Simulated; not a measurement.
One crystal and one scan (frozen-phonon scan) at two levels, r2SCAN (plane waves to 500 eV, PAW, scalar-relativistic) and PBE (plane waves to 420 eV, PAW, scalar-relativistic), each from its own relaxed cell and on its own mesh. The cell shown is that of r2SCAN.

Starting cell, NbN (rock salt):

```
NbN
1.0
    0.00000     4.41122     4.41122
    2.20561     2.20561     4.41122
    2.20561     2.20561     0.00000
N Nb
2 2
Cartesian
  0.00000   0.00000   0.00000
  2.20561   4.41122   6.61684
  2.20561   6.61684   6.61684
  2.20561   4.41122   4.41122
```

The atoms are displaced by Q × the pattern below (from a DFPT mode at X = (0.5, 0.5, 0.0), largest move 1; Q in Å), at fixed cell. It is one choice among 2 degenerate patterns. (q is in reciprocal vectors of the primitive cell; the cell shown is doubled to hold the pattern.)

```
atom      x       y      z
----  -----  ------  -----
N1    0.000   0.965  0.000
N2    0.000  -0.965  0.000
Nb3   0.000  -1.000  0.000
Nb4   0.000   1.000  0.000
```

NbN is run without spin polarisation. NbN was relaxed with its symmetry unable to fall. This is a high-temperature form of NbN. With partly filled bands, energies and forces of such displacements shift with the k mesh and the smearing. Percentages come from the unrounded values.

Results of r2SCAN:

```
Quantity                                                                                              Result
----------------------------------  ------------------------------------------------------------------------
Lattice constant a (Å)                                                                                 4.411
Depth of the well (fit) (meV/cell)                                                                        57
Shape of the curve                  a double well: the undisplaced structure is a maximum between two minima
```

Task: Estimate the PBE values.

Result: 
```json
[
 {"quantity": "Lattice constant a (Å)", "PBE": "4.421", "r2SCAN − PBE": "-0.010 (-0.2 %)"},
 {"quantity": "Depth of the well (fit) (meV/cell)", "PBE": "36", "r2SCAN − PBE": "+21 (+59 %)"}
]
```

r2SCAN gives the higher value for: depth of the well. r2SCAN gives the lower value for: lattice constant a. Both give the same shape of the curve: a double well: the undisplaced structure is a maximum between two minima.

(For displaced atoms, the force is minus the slope of the energy, and its curvature is a force constant, which sets phonon frequencies.)
